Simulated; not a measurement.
Input:

Input:
```yaml
crystal:
  lattice:
    - [3.2051711322, 0.0, 0.0]
    - [-1.6025855661, 2.775759624, 0.0]
    - [0.0, 0.0, 5.0693469214]
  atoms:
    - { symbol: Hf, position: [0.3333333333, 0.6666666667, 0.25] }
    - { symbol: Hf, position: [0.6666666667, 0.3333333333, 0.75] }
kpoints:
  mp_grid: { grid: [15, 15, 8] }
basis: { xc_grid: 2 }
hamiltonian:
  xc: pbe
  pseudopotentials: { paw: { folder: ./paw }, kind: paw }
scf:
  occupations: { method: gaussian, width: 0.1 }
relax:
  f_tol: 0.01
  max_steps: 60
  cell: { stress_tol: 0.008 }
output: { eigenvalues: true }
```

Output (shortened):

```
Pseudopotential: Hf, paw, valence charge 26
Functional definition: PBE
Crystal: 2 atoms, lattice volume = 45.101 Å³
Basis set: ecut = 420 eV, 881 PW (Γ), exchange–correlation on 48×48×72 points (8 copies of the dense FFT grid, shifted against one another)
Bands: 32, of which v1, the nominal top of the filled ones, is band 26 counted from 1 (25 counted from 0)
Symmetry: 24 space group operations
Space group: P63/mmc (ITA 194), of the structure as read, at distance tolerance 3.6e-5 Å
k-points: 135 of 1800
SCF iter   1: F=—  HF=-31444.640957 eV  |F-HF|=—  |Δ(HF+E_count)|=         —  Δρ=3.56e-2  dr2=6.95e-1  ethr=3.10e-3  ⟨swp⟩=5.4  Hψ=14979  notcnv=0
preconditioner: auto → Kerker (q_TF=auto, 2.794 Å⁻¹)
SCF iter   2: F=—  HF=-31444.510150 eV  |F-HF|=—  |Δ(HF+E_count)|=   1.31e-1  Δρ=2.29e-2  dr2=2.85e-1  ethr=1.34e-3  ⟨swp⟩=3.0  Hψ=8539  notcnv=0  defer=163
SCF iter   3: F=—  HF=-31444.463800 eV  |F-HF|=—  |Δ(HF+E_count)|=   4.63e-2  Δρ=8.84e-3  dr2=4.26e-2  ethr=5.49e-4  ⟨swp⟩=2.0  Hψ=7366  notcnv=0  defer=163
SCF iter   4: F=—  HF=-31444.417011 eV  |F-HF|=—  |Δ(HF+E_count)|=   4.68e-2  Δρ=3.31e-3  dr2=2.47e-3  ethr=8.19e-5  ⟨swp⟩=2.1  Hψ=8366  notcnv=0  defer=163
SCF iter   5: F=—  HF=-31444.418285 eV  |F-HF|=—  |Δ(HF+E_count)|=   1.27e-3  Δρ=8.52e-4  dr2=3.38e-4  ethr=4.75e-6  ⟨swp⟩=2.3  Hψ=7721  notcnv=0  defer=163
SCF iter   6: F=—  HF=-31444.418517 eV  |F-HF|=—  |Δ(HF+E_count)|=   2.31e-4  Δρ=1.69e-4  dr2=1.01e-5  ethr=6.50e-7  ⟨swp⟩=2.1  Hψ=7706  notcnv=0  defer=163
SCF iter   7: F=—  HF=-31444.418528 eV  |F-HF|=—  |Δ(HF+E_count)|=   1.08e-5  Δρ=4.04e-5  dr2=7.19e-7  ethr=1.93e-8  ⟨swp⟩=2.5  Hψ=8130  notcnv=0  defer=163
SCF iter   8: F=-31444.418528 eV  HF=-31444.418528 eV  |F-HF|=8.31e-9  |Δ(HF+E_count)|=   4.79e-8  Δρ=7.97e-6  dr2=2.85e-8  ethr=1.92e-10  ⟨swp⟩=12.4  Hψ=25191  notcnv=0
SCF 1 converged in 8 iterations: F = -31444.418528 eV  dr2 = 2.85e-8
relax step   1: F+E_penalty+E_count = -31444.41852778 eV  Δ(F+E_penalty+E_count) = +0.000e0 eV  max|allowed force component| = 1.203e-16 eV/Å  Δτ_max = 0.0000 Å  P = -0.077 GPa  Ω = 45.101 Å³  (8 SCF iters, dr2 threshold 1.00e-7 eV, accepted)
Crystal: 2 atoms, lattice volume = 45.023 Å³
iter 1 solved again at ethr=1.23e-9 eV; its pass at ethr=3.10e-3 eV (dr2=6.40e-7 eV) is discarded
SCF iter   1: F=—  HF=-31444.418550 eV  |F-HF|=—  |Δ(HF+E_count)|=         —  Δρ=5.44e-5  dr2=6.54e-7  ethr=1.23e-9  ⟨swp⟩=3.2  Hψ=23165  notcnv=0
preconditioner: auto → Kerker (q_TF=auto, 2.795 Å⁻¹)
SCF iter   2: F=—  HF=-31444.418546 eV  |F-HF|=—  |Δ(HF+E_count)|=   4.70e-6  Δρ=2.77e-5  dr2=2.55e-7  ethr=1.23e-9  ⟨swp⟩=2.0  Hψ=7294  notcnv=0
SCF iter   3: F=—  HF=-31444.418546 eV  |F-HF|=—  |Δ(HF+E_count)|=   3.51e-8  Δρ=1.46e-5  dr2=8.40e-8  ethr=4.91e-10  ⟨swp⟩=2.0  Hψ=6356  notcnv=0
SCF iter   4: F=-31444.418546 eV  HF=-31444.418546 eV  |F-HF|=9.09e-9  |Δ(HF+E_count)|=   1.10e-8  Δρ=5.54e-6  dr2=1.20e-8  ethr=4.91e-11  ⟨swp⟩=4.5  Hψ=21985  notcnv=0
SCF 2 converged in 4 iterations: F = -31444.418546 eV  dr2 = 1.20e-8
relax step   2: F+E_penalty+E_count = -31444.41854569 eV  Δ(F+E_penalty+E_count) = -1.790e-5 eV  max|allowed force component| = 1.480e-16 eV/Å  Δτ_max = 0.0000 Å  P = +0.109 GPa  Ω = 45.023 Å³  energy of the carried Pulay correction = +2.480e-5 eV  (4 SCF …
Crystal: 2 atoms, lattice volume = 45.069 Å³
iter 1 solved again at ethr=3.21e-10 eV; its pass at ethr=3.10e-3 eV (dr2=1.67e-7 eV) is discarded
SCF iter   1: F=—  HF=-31444.418551 eV  |F-HF|=—  |Δ(HF+E_count)|=         —  Δρ=3.25e-5  dr2=1.84e-7  ethr=3.21e-10  ⟨swp⟩=3.2  Hψ=23258  notcnv=0
preconditioner: auto → Kerker (q_TF=auto, 2.794 Å⁻¹)
SCF iter   2: F=—  HF=-31444.418547 eV  |F-HF|=—  |Δ(HF+E_count)|=   4.20e-6  Δρ=1.42e-5  dr2=4.15e-8  ethr=3.21e-10  ⟨swp⟩=2.0  Hψ=7651  notcnv=0
SCF iter   3: F=—  HF=-31444.418547 eV  |F-HF|=—  |Δ(HF+E_count)|=   1.68e-8  Δρ=6.49e-6  dr2=1.12e-8  ethr=7.97e-11  ⟨swp⟩=2.0  Hψ=7374  notcnv=0
SCF iter   4: F=—  HF=-31444.418547 eV  |F-HF|=—  |Δ(HF+E_count)|=  2.80e-10  Δρ=2.96e-6  dr2=3.49e-9  ethr=2.16e-11  ⟨swp⟩=2.0  Hψ=7846  notcnv=0
SCF iter   5: F=—  HF=-31444.418547 eV  |F-HF|=—  |Δ(HF+E_count)|=   1.04e-9  Δρ=4.09e-7  dr2=9.23e-11  ethr=6.71e-12  ⟨swp⟩=3.0  Hψ=7522  notcnv=0
SCF iter   6: F=—  HF=-31444.418547 eV  |F-HF|=—  |Δ(HF+E_count)|=  5.82e-11  Δρ=1.50e-7  dr2=1.33e-11  ethr=1.77e-13 (applied; sched 1.00e-12)  ⟨swp⟩=2.3  Hψ=8036  notcnv=0
SCF iter   7: F=—  HF=-31444.418547 eV  |F-HF|=—  |Δ(HF+E_count)|=    0.00e0  Δρ=3.32e-8  dr2=5.73e-13  ethr=2.56e-14 (applied; sched 1.00e-12)  ⟨swp⟩=2.1  Hψ=6944  notcnv=0
SCF iter   8: F=-31444.418547 eV  HF=-31444.418547 eV  |F-HF|=7.28e-12  |Δ(HF+E_count)|=  7.28e-12  Δρ=9.46e-9  dr2=3.45e-14  ethr=1.00e-12  ⟨swp⟩=6.7  Hψ=20477  notcnv=0
SCF 3 converged in 8 iterations: F = -31444.418547 eV  dr2 = 3.45e-14
relax step   3: F+E_penalty+E_count = -31444.41854674 eV  Δ(F+E_penalty+E_count) = -1.896e-5 eV  max|allowed force component| = 9.252e-18 eV/Å  Δτ_max = 0.0000 Å  P = +0.001 GPa  Ω = 45.069 Å³  energy of the carried Pulay correction = +1.034e-5 eV  (8 SCF iters, accepted)
Crystal: 2 atoms, lattice volume = 45.069 Å³
iter 1 solved again at ethr=4.04e-9 eV; its pass at ethr=3.10e-3 eV (dr2=2.10e-6 eV) is discarded
SCF iter   1: F=—  HF=-31444.418539 eV  |F-HF|=—  |Δ(HF+E_count)|=         —  Δρ=1.28e-6  dr2=1.02e-10  ethr=4.04e-9  ⟨swp⟩=5.5  Hψ=33963  notcnv=0
preconditioner: auto → Kerker (q_TF=auto, 2.794 Å⁻¹)
SCF iter   2: F=—  HF=-31444.418535 eV  |F-HF|=—  |Δ(HF+E_count)|=   4.08e-6  Δρ=8.63e-7  dr2=1.76e-10  ethr=1.96e-13 (applied; sched 1.00e-12)  ⟨swp⟩=5.2  Hψ=14704  notcnv=0
SCF iter   3: F=—  HF=-31444.418535 eV  |F-HF|=—  |Δ(HF+E_count)|=  4.37e-11  Δρ=4.67e-7  dr2=4.18e-11  ethr=3.38e-13 (applied; sched 1.00e-12)  ⟨swp⟩=2.4  Hψ=7854  notcnv=0
SCF iter   4: F=—  HF=-31444.418535 eV  |F-HF|=—  |Δ(HF+E_count)|=  7.28e-12  Δρ=6.74e-8  dr2=5.36e-13  ethr=8.03e-14 (applied; sched 1.00e-12)  ⟨swp⟩=2.6  Hψ=7272  notcnv=0
SCF iter   5: F=—  HF=-31444.418535 eV  |F-HF|=—  |Δ(HF+E_count)|=    0.00e0  Δρ=2.41e-8  dr2=5.81e-14  ethr=1.00e-12  ⟨swp⟩=8.1  Hψ=23977  notcnv=0
SCF iter   6: F=-31444.418535 eV  HF=-31444.418535 eV  |F-HF|=3.64e-12  |Δ(HF+E_count)|=  3.64e-12  Δρ=3.74e-9  dr2=2.29e-15  ethr=1.00e-12  ⟨swp⟩=5.3  Hψ=18042  notcnv=0
SCF 4 converged in 6 iterations: F = -31444.418535 eV  dr2 = 2.29e-15
relax step   4: F+E_penalty+E_count = -31444.41853472 eV  Δ(F+E_penalty+E_count) = +1.202e-5 eV  max|allowed force component| = 2.776e-17 eV/Å  Δτ_max = 0.0000 Å  P = +0.001 GPa  Ω = 45.069 Å³  stress off target by 2.76e-3 GPa  SCF on the basis re-selected at …
basis re-selected at this cell: Δ(F+E_penalty+E_count) = +1.202e-5 eV, ΔP =  0.000 GPa vs the last step
the relaxation is at rest under the 24 symmetry operations that the run kept from its start: a minimum is not shown …
SCF converged after 6 iterations
Stability not checked: this state was not tested for a lower state beside it, because too few of the mixer's solves of this state at the end of the SCF gave a …
Free energy (F): -31444.418535 eV
Harris-Foulkes:  -31444.418535 eV  (|F-HF|=3.64e-12)
Internal energy: -31444.411371 eV  (E = F + TS)
E sigma→0 (E₀):  -31444.414953 eV
Entropy (-TS):   -0.007164 eV (-3.582 meV/atom)
Fermi energy:    18.024606 eV
--- Per-component energies (eV) ---
  E_band       = -26.838304
  E_kinetic    = 817.303374
  E_local      = -12664.851438  (includes V_loc(G=0)·N_el)
  E_nonlocal   = 115.755394
  E_hartree    = 6165.050811
  E_xc         = -533.066175
  E_vxc        = -509.473584  (∫ρ·V_xc dr)
  E_paw        = -15392.712027  (= ΣΔE_a)
  E_vpaw       = -115.673830  (= ΣTr[D̂ρ^β])
  E_aug_tail   = 0.000158  (compensation charges beyond the density's cutoff)
  E_ewald      = -9951.891468
  E_smearing   = -0.007164  (= −TS)
  E_closure    =  0.000000  (closes the sum)
  Σ components = -31444.418535   (vs F -31444.418535, Δ=0.00e0)
  [band-id]    e_kinetic+e_local+e_nonlocal+2·e_hartree+e_vxc+e_vpaw+e_augmentation_tail = -26.838303   (vs E_band -26.838304, Δ=1.35e-6)
--- Forces (eV/Å), atoms counted from 1 ---
  atom   1  Hf     0.00000000     0.00000000     0.00000000
  atom   2  Hf     0.00000000     0.00000000     0.00000000
  max |Σ_I F_I| component: 5.55e-17 eV/Å
--- Stress (GPa, compression-positive) ---
        0.002164       0.000000       0.000000
        0.000000       0.002164       0.000000
        0.000000       0.000000      -0.002765
  P = ⅓ Tr σ = 0.0005 GPa (0.005 kbar)
--- Band table (eV; the first three rows and the last of 135) ---
  k-point 0: bands = ["-43.9497", "-43.8806", "-13.0495", "-12.3225", "-12.3225", "-12.1996", "-12.1966", "-12.1966", "6.1119", "6.1462", "6.1462", "6.1470", "6.1470", "6.1472", "6.1540", "6.1583", "6.1583", "6.1657", "6.1844", "6.1844", "6.2267", "6.2302", …
  k-point 1: bands = ["-43.9471", "-43.8833", "-13.0192", "-12.3177", "-12.3177", "-12.2343", "-12.2014", "-12.2014", "6.1125", "6.1372", "6.1372", "6.1488", "6.1500", "6.1537", "6.1537", "6.1580", "6.1580", "6.1673", "6.1872", "6.1872", "6.2268", "6.2301", …
  k-point 2: bands = ["-43.9396", "-43.8908", "-12.9321", "-12.3318", "-12.3042", "-12.3042", "-12.2152", "-12.2152", "6.1145", "6.1311", "6.1311", "6.1419", "6.1449", "6.1449", "6.1530", "6.1684", "6.1699", "6.1699", "6.1911", "6.1911", "6.2272", "6.2297", …
  k-point 134: bands = ["-43.8763", "-43.8763", "-12.8490", "-12.8490", "-12.6416", "-12.6416", "-12.3314", "-12.3314", "6.1427", "6.1427", "6.1454", "6.1454", "6.1569", "6.1569", "6.1634", "6.1634", "6.1640", "6.1640", "6.1680", "6.1680", "6.2091", "6.2091", …
--- Relaxed structure (3 steps of the walk, 2 accepted, 1 SCFs on fresh bases) ---
  F+E_penalty+E_count = -31444.41853472 eV   max|allowed force component| = 2.776e-17 eV/Å   (the final SCF, on the basis selected at the relaxed cell)
  cell:  # Å, volume = 45.0686 Å³
    - [3.2046676214481016, 0.0, 0.0]
    - [-1.6023338107240508, 2.7753235708595088, 0.0]
    - [0.0, 0.0, 5.067311755579331]
  atoms:
    - { symbol: Hf, position: [0.33333333333333337, 0.6666666666666667, 0.24999999999999997] }
    - { symbol: Hf, position: [0.6666666666666667, 0.33333333333333337, 0.75] }
```

Cost: roughly 21 core-seconds on shared cores.

Space group P6_3/mmc (hcp (Mg type)). The PBE relaxation kept the symmetry of its start. No spin polarisation was allowed. Scalar-relativistic: spin–orbit coupling is off unless named, which matters more the heavier the elements.

Potentials: the earlier of the program's two PAW sets.

The program is a plane-wave DFT code.
